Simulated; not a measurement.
Input, command and steps of a relaxation.

```yaml
crystal:
  lattice:
    - [1.8598977878, -5.1474509654, 0.0]
    - [1.8598977878, 5.1474509654, 0.0]
    - [0.0, 0.0, 3.7458018611]
  atoms:
    - { symbol: Zr, position: [0.88, 0.12, 0.25] }
    - { symbol: Zr, position: [0.12, 0.88, 0.75] }
    - { symbol: Os, position: [0.651, 0.349, 0.25] }
    - { symbol: Os, position: [0.349, 0.651, 0.75] }
basis:
  ecutwfc: 420
kpoints:
  mp_grid: { grid: [6, 6, 4] }
hamiltonian:
  xc: pbe
scf:
  occupations: { method: gaussian, width: 0.1 }
  lower_state_search: "off"
output:
  forces: true
  stress: true
  eigenvalues: true
relax:
  adjacent_minimum: "off"
  f_tol: 0.04
  max_steps: 70
  cell: { stress_tol: 0.4 }
```

```bash
dft run input.yaml --threads 1 --pin off --max-ram 2560MiB --backend cpu --events-out ev --progress --plain --runs-dir out
```

The calculation used DFT PBE, scalar-relativistic, plane waves, PAW.

Of 11 frames 10 are shown, positions in Å and forces in eV/Å; the SCF threshold varies from step to step. Steps run on the plane waves of an earlier cell, with a Pulay correction in the pressure. The basis is chosen afresh for the last frame, the zero of the energies, and at times for earlier ones too; energy and pressure step there, also at an unchanged geometry.

```xyz
4
Lattice="1.8599 -5.1475 0.0000 1.8599 5.1475 0.0000 0.0000 0.0000 3.7458" Properties=species:S:1:pos:R:3:forces:R:3 pbc="T T T" step=1 free_energy_over_end_meV_per_atom=874.58 pressure_GPa=22.11
Zr    1.8599   -3.9121    0.9365    0.0000   -3.3389    0.0000
Zr    1.8599    3.9121    2.8094    0.0000    3.3389    0.0000
Os    1.8599   -1.5545    0.9365    0.0000    3.6260    0.0000
Os    1.8599    1.5545    2.8094    0.0000   -3.6260    0.0000
4
Lattice="1.9076 -5.2550 0.0000 1.9076 5.2550 0.0000 0.0000 0.0000 3.9284" Properties=species:S:1:pos:R:3:forces:R:3 pbc="T T T" step=2 free_energy_over_end_meV_per_atom=563.72 pressure_GPa=-2.69
Zr    1.9076   -4.0708    0.9821    0.0000    0.2330    0.0000
Zr    1.9076    4.0708    2.9463    0.0000   -0.2330    0.0000
Os    1.9076   -1.4445    0.9821    0.0000    1.6512    0.0000
Os    1.9076    1.4445    2.9463    0.0000   -1.6512    0.0000
4
Lattice="1.8907 -5.1817 0.0000 1.8907 5.1817 0.0000 0.0000 0.0000 4.0258" Properties=species:S:1:pos:R:3:forces:R:3 pbc="T T T" step=3 free_energy_over_end_meV_per_atom=368.96 pressure_GPa=-5.36
Zr    1.8907   -3.9289    1.0064    0.0000    0.3491    0.0000
Zr    1.8907    3.9289    3.0193    0.0000   -0.3491    0.0000
Os    1.8907   -1.2330    1.0064    0.0000    1.7261    0.0000
Os    1.8907    1.2330    3.0193    0.0000   -1.7261    0.0000
4
Lattice="1.8821 -5.1453 0.0000 1.8821 5.1453 0.0000 0.0000 0.0000 4.0843" Properties=species:S:1:pos:R:3:forces:R:3 pbc="T T T" step=4 free_energy_over_end_meV_per_atom=183.89 pressure_GPa=-7.33
Zr    1.8821   -3.7936    1.0211    0.0000    0.8533    0.0000
Zr    1.8821    3.7936    3.0632    0.0000   -0.8533    0.0000
Os    1.8821   -1.0306    1.0211    0.0000    1.1604    0.0000
Os    1.8821    1.0306    3.0632    0.0000   -1.1604    0.0000
4
Lattice="1.8544 -5.0919 0.0000 1.8544 5.0919 0.0000 0.0000 0.0000 4.0885" Properties=species:S:1:pos:R:3:forces:R:3 pbc="T T T" step=5 free_energy_over_end_meV_per_atom=30.63 pressure_GPa=-2.38
Zr    1.8544   -3.6097    1.0221    0.0000    0.4195    0.0000
Zr    1.8544    3.6097    3.0664    0.0000   -0.4195    0.0000
Os    1.8544   -0.8269    1.0221    0.0000    0.1105    0.0000
Os    1.8544    0.8269    3.0664    0.0000   -0.1105    0.0000
4
Lattice="1.8698 -5.2298 0.0000 1.8698 5.2298 0.0000 0.0000 0.0000 3.9046" Properties=species:S:1:pos:R:3:forces:R:3 pbc="T T T" step=7 free_energy_over_end_meV_per_atom=7.14 pressure_GPa=0.48
Zr    1.8698   -3.6312    0.9761    0.0000   -0.1422    0.0000
Zr    1.8698    3.6312    2.9284    0.0000    0.1422    0.0000
Os    1.8698   -0.8246    0.9761    0.0000   -0.3382    0.0000
Os    1.8698    0.8246    2.9284    0.0000    0.3382    0.0000
4
Lattice="1.9163 -5.2563 0.0000 1.9163 5.2563 0.0000 0.0000 0.0000 3.7774" Properties=species:S:1:pos:R:3:forces:R:3 pbc="T T T" step=8 free_energy_over_end_meV_per_atom=1.92 pressure_GPa=1.20
Zr    1.9163   -3.6737    0.9444    0.0000    0.1738    0.0000
Zr    1.9163    3.6737    2.8331    0.0000   -0.1738    0.0000
Os    1.9163   -0.8702    0.9444    0.0000    0.1472    0.0000
Os    1.9163    0.8702    2.8331    0.0000   -0.1472    0.0000
4
Lattice="1.9331 -5.2823 0.0000 1.9331 5.2823 0.0000 0.0000 0.0000 3.7775" Properties=species:S:1:pos:R:3:forces:R:3 pbc="T T T" step=9 free_energy_over_end_meV_per_atom=1.03 pressure_GPa=-0.90
Zr    1.9331   -3.6701    0.9444    0.0000   -0.0817    0.0000
Zr    1.9331    3.6701    2.8331    0.0000    0.0817    0.0000
Os    1.9331   -0.8629    0.9444    0.0000    0.0117    0.0000
Os    1.9331    0.8629    2.8331    0.0000   -0.0117    0.0000
4
Lattice="1.9182 -5.2742 0.0000 1.9182 5.2742 0.0000 0.0000 0.0000 3.7895" Properties=species:S:1:pos:R:3:forces:R:3 pbc="T T T" step=10 free_energy_over_end_meV_per_atom=0.36 pressure_GPa=0.02
Zr    1.9182   -3.6723    0.9474    0.0000    0.0072    0.0000
Zr    1.9182    3.6723    2.8421    0.0000   -0.0072    0.0000
Os    1.9182   -0.8608    0.9474    0.0000   -0.0131    0.0000
Os    1.9182    0.8608    2.8421    0.0000    0.0131    0.0000
4
Lattice="1.9182 -5.2742 0.0000 1.9182 5.2742 0.0000 0.0000 0.0000 3.7895" Properties=species:S:1:pos:R:3:forces:R:3 pbc="T T T" step=11 free_energy_over_end_meV_per_atom=0.00 pressure_GPa=0.01
Zr    1.9182   -3.6723    0.9474    0.0000    0.0071    0.0000
Zr    1.9182    3.6723    2.8421    0.0000   -0.0071    0.0000
Os    1.9182   -0.8608    0.9474    0.0000   -0.0132    0.0000
Os    1.9182    0.8608    2.8421    0.0000    0.0132    0.0000
```

The start puts this composition into another compound's structure type, which needn't suit it. At the end the space group is Cmcm (tolerance 0.05 Å).

The run took 29 s on 1 thread of INTEL(R) XEON(R) PLATINUM 8581C CPU @ 2.30GHz (Emerald Rapids), on a shared host, peak memory 0.46 GiB.

The k mesh is coarse. Spin–orbit coupling is left out, which can shift energies with elements as heavy as these.